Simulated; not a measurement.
An input:

Input:
```yaml
crystal:
  lattice:
    - [0.0, 2.4530349843, 2.4530349843]
    - [2.4530349843, 0.0, 2.4530349843]
    - [2.4530349843, 2.4530349843, 0.0]
  atoms:
    - { symbol: Y, position: [0.5, 0.5, 0.5] }
    - { symbol: N, position: [0.0, 0.0, 0.0] }
kpoints:
  mp_grid: { grid: [10, 10, 10] }
basis: { xc_grid: 2 }
hamiltonian:
  xc: pbe
  pseudopotentials: { kind: paw }
scf:
  occupations: { method: gaussian, width: 0.01 }
relax:
  f_tol: 0.01
  max_steps: 60
  cell: { stress_tol: 0.015 }
output: { eigenvalues: true }
```

Problem. How many symmetry operations and irreducible k-points will the run report?

Solution. 48 operations, 47 of 1000 k-points.

Problem. With a cutoff of 420 eV, how many plane waves at Γ?

Solution. 561.

It took about 3 core-seconds (a rough figure) on shared server cores.

Space group Fm-3m (rock salt). Symmetry was held in the PBE relaxation. No spin polarisation was allowed.

Potentials: the later of the program's two PAW sets.

The program is a plane-wave DFT code.
